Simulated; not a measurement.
Input:

Input:
```yaml
crystal:
  lattice:
    - [2.761496492, 0.0, 0.0]
    - [-1.380748246, 2.3915261145, 0.0]
    - [0.0, 0.0, 9.1036692215]
  atoms:
    - { symbol: Pd, position: [0.0, 0.0, 0.0] }
    - { symbol: Pd, position: [0.0, 0.0, 0.5] }
    - { symbol: Pd, position: [0.3333333333, 0.6666666667, 0.25] }
    - { symbol: Pd, position: [0.6666666667, 0.3333333333, 0.75] }
kpoints:
  mp_grid: { grid: [17, 17, 5] }
  band_path:
    path:
      - [[0.0, 0.0, 0.0], [0.5, 0.0, 0.0], [0.3333333333, 0.3333333333, 0.0], [0.0, 0.0, 0.0], [0.0, 0.0, 0.5], [0.5, 0.0, 0.5], [0.3333333333, 0.3333333333, 0.5], [0.0, 0.0, 0.5]]  # Γ-M-K-Γ-A-L-H-A
      - [[0.5, 0.0, 0.5], [0.5, 0.0, 0.0]]  # L-M
      - [[0.3333333333, 0.3333333333, 0.5], [0.3333333333, 0.3333333333, 0.0]]  # H-K
    npoints: 12
hamiltonian:
  xc: r2scan
  pseudopotentials: { paw: { folder: ./paw }, kind: paw }
magnetization: { spin_polarized: true }
scf:
  n_extra_bands: 9
  convergence: { dr2_threshold: 0.0000000001 }
  occupations: { method: gaussian, width: 0.1 }
checkpoint: { write: metal.run }
output:
  forces: true
  stress: true
  eigenvalues: true
  cutoff_correction: 700 eV
  dos:
    e_range: [-15.0, 12.0]
    de: 0.05
    nscf_kmesh: { grid: [26, 26, 7] }
    projected: { site_lists: { cell: [Pd] } }
```

Output (shortened):

```
Pseudopotential: Pd, paw, valence charge 18
Functional definition: r2SCAN
Crystal: 4 atoms, lattice volume = 60.122 Å³
Basis set: ecut = 500 eV, 1509 PW (Γ), exchange–correlation on 96×96×288 points (64 copies of the dense FFT grid, shifted against one another)
Bands: 45, of which v1, the nominal top of the filled ones, is band 36 counted from 1 (35 counted from 0)
Symmetry: 24 space group operations
Space group: P63/mmc (ITA 194), of the structure as read, at distance tolerance 3.9e-5 Å
k-points: 99 of 1445
SCF iter   1: F=—  HF=-27945.324767 eV  |F-HF|=—  |Δ(HF+E_count)|=         —  Δρ=6.45e-2 (↑6.45e-2 ↓6.40e-2)  dr2=1.00e1  dr2_τ=4.05e-2  dr2_m=1.53e-2  M=1.608 μB ∫|m|=1.655 μB  β_m=0.30  ethr=3.10e-3  ⟨swp⟩=5.9  Hψ=33671  notcnv=0  defer=99
preconditioner: auto → Kerker (q_TF=auto, 2.812 Å⁻¹)
spin=Collinear: Kerker preconditioning applied to the charge; magnetization (m = ρ↑ − ρ↓) channel mixes plain (no charge-response kernel on spin).
SCF iter   2: F=—  HF=-27943.515310 eV  |F-HF|=—  |Δ(HF+E_count)|=    1.81e0  Δρ=3.92e-2 (↑3.57e-2 ↓3.92e-2)  dr2=3.43e0  dr2_τ=3.55e-2  dr2_m=9.05e-3  M=1.647 μB ∫|m|=1.722 μB  β_m=1.00  ethr=3.10e-3  ⟨swp⟩=2.4  Hψ=15631  notcnv=0  defer=604  κ⁻¹=1.0e0(r=1)
spin-set hold released at iteration 2 (site moments show no strong build)
SCF iter   3: F=—  HF=-27942.864673 eV  |F-HF|=—  |Δ(HF+E_count)|=   6.51e-1  Δρ=1.32e-2 (↑1.18e-2 ↓1.32e-2)  dr2=1.79e-1  dr2_τ=1.55e-2  dr2_m=3.07e-3  M=1.689 μB ∫|m|=1.833 μB  β_m=1.20  ethr=3.10e-3  ⟨swp⟩=2.2  Hψ=13691  notcnv=0  defer=604  κ⁻¹=1.1e-2(r=2)…
SCF iter   4: F=—  HF=-27942.977649 eV  |F-HF|=—  |Δ(HF+E_count)|=   1.13e-1  Δρ=7.22e-3 (↑7.12e-3 ↓7.22e-3)  dr2=5.10e-2  dr2_τ=1.01e-3  dr2_m=6.58e-5  M=1.701 μB ∫|m|=1.885 μB  β_m=1.20  ethr=2.48e-4  ⟨swp⟩=2.1  Hψ=11565  notcnv=0  defer=639  κ⁻¹=2.3e-3(r=3)…
SCF iter   5: F=—  HF=-27943.025343 eV  |F-HF|=—  |Δ(HF+E_count)|=   4.77e-2  Δρ=2.19e-3 (↑2.19e-3 ↓2.02e-3)  dr2=4.69e-3  dr2_τ=1.39e-4  dr2_m=5.45e-5  M=1.706 μB ∫|m|=1.895 μB  β_m=1.20  ethr=7.08e-5  ⟨swp⟩=2.4  Hψ=15371  notcnv=0  defer=639  κ⁻¹=6.6e-4(r=4)…
SCF iter   6: F=—  HF=-27943.031306 eV  |F-HF|=—  |Δ(HF+E_count)|=   5.96e-3  Δρ=1.17e-3 (↑1.11e-3 ↓1.17e-3)  dr2=1.07e-3  dr2_τ=4.42e-5  dr2_m=1.43e-5  M=1.708 μB ∫|m|=1.893 μB  β_m=1.20  ethr=6.51e-6  ⟨swp⟩=2.7  Hψ=16430  notcnv=0  defer=639  κ⁻¹=5.7e-5(r=5)…
SCF iter   7: F=—  HF=-27943.033275 eV  |F-HF|=—  |Δ(HF+E_count)|=   1.97e-3  Δρ=6.50e-4 (↑6.50e-4 ↓6.26e-4)  dr2=3.97e-4  dr2_τ=1.10e-5  dr2_m=4.68e-6  M=1.708 μB ∫|m|=1.894 μB  β_m=1.20  ethr=1.48e-6  ⟨swp⟩=2.4  Hψ=14770  notcnv=0  defer=639  κ⁻¹=2.6e-5(r=6)…
SCF iter   8: F=—  HF=-27943.034239 eV  |F-HF|=—  |Δ(HF+E_count)|=   9.64e-4  Δρ=2.96e-4 (↑2.96e-4 ↓2.23e-4)  dr2=8.03e-5  dr2_τ=1.71e-6  dr2_m=3.47e-6  M=1.709 μB ∫|m|=1.895 μB  β_m=1.20  ethr=5.52e-7  ⟨swp⟩=2.0  Hψ=15402  notcnv=0  defer=639  κ⁻¹=6.8e-6(r=7)…
SCF iter  20: F=-27943.034512 eV  HF=-27943.034512 eV  |F-HF|=1.64e-10  |Δ(HF+E_count)|=  2.15e-10  Δρ=2.79e-7 (↑2.79e-7 ↓2.70e-7)  dr2=9.71e-11  dr2_τ=1.56e-12  dr2_m=3.50e-12  M=1.708 μB ∫|m|=1.894 μB  ethr=1.00e-12  ⟨swp⟩=8.2  Hψ=40242  notcnv=0
SCF 1 converged in 20 iterations: F = -27943.034512 eV  dr2 = 9.71e-11
Stability not checked (another_mixer)
NSCF: frozen V_eff on 111 k-points
NSCF: frozen V_eff on 280 k-points
SCF converged after 20 iterations
Magnetization: 1.7082 μB (36.8541 up, 35.1459 down)
Absolute magnetization: 1.8944 μB (∫|ρ↑−ρ↓|, with the PAW one-centre terms)
Spin contamination: 0.0114 ħ² per cell (⟨S²⟩ above its minimum at these occupations)
Per-site moments (μB) at R_I (Å): [(0.4407976359205797, 1.1391173029419952), (0.4407976359205802, 1.1391173029419952), (0.45605060847726947, 1.1391173029419952), (0.4560506084772692, 1.1391173029419952)]
Free energy (F): -27943.034512 eV
Harris-Foulkes:  -27943.034512 eV  (|F-HF|=1.64e-10)
Internal energy: -27943.008390 eV  (E = F + TS)
E sigma→0 (E₀):  -27943.021451 eV
Entropy (-TS):   -0.026121 eV (-6.530 meV/atom)
Estimated correction to a cutoff of 700 eV: -0.019570 eV
Fermi energy:    19.017352 eV
--- Per-component energies (eV) ---
  E_band       = -660.249438
  E_kinetic    = 1801.684482
  E_local      = -7462.203906  (includes V_loc(G=0)·N_el)
  E_nonlocal   = 1485.815110
  E_hartree    = 3005.823773
  E_xc         = -520.292741
  E_vxc        = -757.888905  (∫ρ·V_xc dr)
  E_paw        = -15331.891155  (= ΣΔE_a)
  E_vpaw       = -1795.893126  (= ΣTr[D̂ρ^β])
  E_aug_tail   = 0.000628  (compensation charges beyond the density's cutoff)
  E_vtau       = 56.588830  (kinetic-family band-sum trace: ∫τ·v_τ [+ j·A + Jᵃ·Aᵃ] dr)
  E_ewald      = -10920.136248
  E_core_change = -1.808333  (= ΣΔE_core)
  E_smearing   = -0.026121  (= −TS)
  E_closure    = 0.000000  (closes the sum)
  Σ components = -27943.034512   (vs F -27943.034512, Δ=0.00e0)
  [band-id]    e_kinetic+e_local+e_nonlocal+2·e_hartree+e_vxc+e_vpaw+e_augmentation_tail+e_vtau = -660.249341   (vs E_band -660.249438, Δ=9.69e-5)
--- Forces (eV/Å), atoms counted from 1 ---
  atom   1  Pd     0.00000000     0.00000000     0.00000000
  atom   2  Pd     0.00000000     0.00000000     0.00000000
  atom   3  Pd     0.00000000     0.00000000     0.00000000
  atom   4  Pd     0.00000000     0.00000000     0.00000000
  max |Σ_I F_I| component: 9.25e-18 eV/Å
--- Stress (GPa, compression-positive) ---
        0.014341       0.000000       0.000000
        0.000000       0.014341       0.000000
        0.000000       0.000000       0.013044
  P = ⅓ Tr σ = 0.0139 GPa (0.139 kbar)
--- Band table (eV; the first three rows and the last of 198) ---
  k-point 0 ↑: bands = ["-67.6783", "-67.6639", "-67.6318", "-67.6174", "-32.7368", "-32.5726", "-32.5087", "-32.4287", "-32.4287", "-32.4079", "-32.4079", "-32.3928", "-32.3928", "-32.3719", "-32.3719", "-32.3411", "11.9845", "13.5137", "13.5401", "13.5564", …
  k-point 1 ↑: bands = ["-67.6772", "-67.6658", "-67.6299", "-67.6184", "-32.7275", "-32.6088", "-32.4722", "-32.4274", "-32.4274", "-32.4117", "-32.4117", "-32.3890", "-32.3890", "-32.3732", "-32.3732", "-32.3507", "12.0754", "13.1966", "13.5354", "13.6812", …
  k-point 2 ↑: bands = ["-67.6742", "-67.6699", "-67.6257", "-67.6214", "-32.7007", "-32.6592", "-32.4237", "-32.4237", "-32.4209", "-32.4181", "-32.4181", "-32.3826", "-32.3826", "-32.3784", "-32.3769", "-32.3769", "12.3391", "12.7410", "13.5932", "13.6613", …
  k-point 98 ↓: bands = ["-67.1241", "-67.1241", "-67.1066", "-67.1065", "-32.1788", "-32.1761", "-32.1600", "-32.1492", "-32.1113", "-32.0997", "-32.0892", "-32.0720", "-31.9746", "-31.9682", "-31.9563", "-31.9433", "14.6381", "14.6627", "15.0625", …
```

Cost: very roughly 4 core-minutes on shared cores.

Space group P6_3/mmc (dhcp (α-La type)). The first step of the workflow began from a Materials Project structure, measured or hypothetical; the Crystallography Open Database copy checked does not list it. It is not the phase usual at ambient conditions (space group No. 225). The cell was relaxed with r²SCAN under the symmetry of its start; whether a distortion lowers the energy is not shown. The run started spin-polarised, from site moments left out of the input above. Spin order of the final state: ferromagnetic, the only order run, not a proven ground state. Other orbital occupations within this spin state were not tried. Spin–orbit coupling is left out wherever it is not named.

Potentials: the earlier of the program's two PAW sets. The files were generated under PBE; for other functionals the program regenerates the frozen cores, and for LDA and PBEsol the local potential too.

The program is a plane-wave DFT code.
